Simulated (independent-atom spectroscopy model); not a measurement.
X-ray reflectivity of TaN / GaAs

Simulated: specular X-ray reflectivity by Parratt recursion with Névot-Croce roughness and Henke factors; no beam divergence or background; θ is the grazing angle of incidence, not 2θ. Photon energy 10000 eV; layers from the top.

| layer | density (g/cm³) | thickness (nm) | roughness of its top (nm) |
| --- | --- | --- | --- |
| TaN | 13.33 | 1.98 | 0.27 |
| GaAs | 5.32 | substrate | 0.51 |

```tsv
θ (°)	log₁₀ R
0.1	-0.04
0.15	-0.06
0.2	-0.10
0.25	-0.40
0.3	-0.87
0.35	-1.12
0.4	-1.30
0.45	-1.45
0.5	-1.59
0.55	-1.71
0.6	-1.83
0.65	-1.94
0.7	-2.05
0.75	-2.16
0.8	-2.27
0.85	-2.38
0.9	-2.49
0.95	-2.59
1	-2.71
1.05	-2.82
1.1	-2.93
1.15	-3.05
1.2	-3.17
1.25	-3.29
1.3	-3.41
1.35	-3.53
1.4	-3.66
1.45	-3.78
1.5	-3.91
1.55	-4.03
1.6	-4.14
1.65	-4.25
1.7	-4.34
1.75	-4.43
1.8	-4.50
1.85	-4.56
1.9	-4.61
1.95	-4.66
2	-4.69
2.05	-4.73
2.1	-4.77
2.15	-4.80
2.2	-4.84
2.25	-4.88
2.3	-4.92
2.35	-4.97
2.4	-5.02
2.45	-5.07
2.5	-5.12
2.55	-5.17
```

The reflectivity stays below one half from 0.25° on. Away from its ends the grid shows no minima deeper than 0.02 in log₁₀ R, and log₁₀ R is -5.2 at 2.55°.
